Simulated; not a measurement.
Data:

InN:
```yaml
crystal:
  lattice:
    - [0.00000, 2.35328, 2.35328]
    - [2.35328, 0.00000, 2.35328]
    - [2.35328, 2.35328, 0.00000]
  atoms:
    - { symbol: In, position: [0.00000, 0.00000, 0.00000] }
    - { symbol: N, position: [0.50000, 0.50000, 0.50000] }
```

This is the PBE-relaxed structure.

Question: All from PBE in a plane-wave PAW code, unless another level is named. Give the electronic character.

Answer: no gap, with almost no states at the Fermi level (zero-gap or semimetallic).

Question: Next, the formation energy from the elements (no fitted shifts)?

Answer: 343 meV/atom.

Space group Fm-3m (rock salt). This is a known high-pressure phase of the composition, computed here at zero pressure and temperature. Symmetry was held in the PBE relaxation; its stability against distortions is not shown here. Its formation energy is positive at this level, so the cell may be metastable or incomplete. The references are the lowest solids computed at this level, not always the standard phases (solids in place of the gases). Scalar-relativistic: spin–orbit coupling is off unless named, which matters more the heavier the elements.

Potentials: the later of the program's two PAW sets.
